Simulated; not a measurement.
In PBE in a plane-wave PAW code, FeS in the tetragonal phase (P4/nmm; Fe on 2a, S on 2c) relaxes to a = 3.592 Å, c = 5.939 Å. Fe has 4 nearest neighbours from 2.17 Å (tetrahedral). Its formation energy from the elements is -50 kJ/mol-atom, with no fitted shifts.

Electronic character: metallic (no gap).

The first step of the workflow began from a Materials Project structure, measured or hypothetical; the Crystallography Open Database files this formula in space group No. 129, but the cells were not matched. Its standing as an ambient phase is unchecked. Symmetry was held in the PBE relaxation; whether a distortion lowers the energy is not shown. The run is not spin-polarised. A crystal of weakly bound layers computed without a dispersion correction: the cell and the soft elastic constants depend strongly on that. The references are the lowest solids computed at this level, not always the standard phases.

Potentials: the later of the program's two PAW sets.
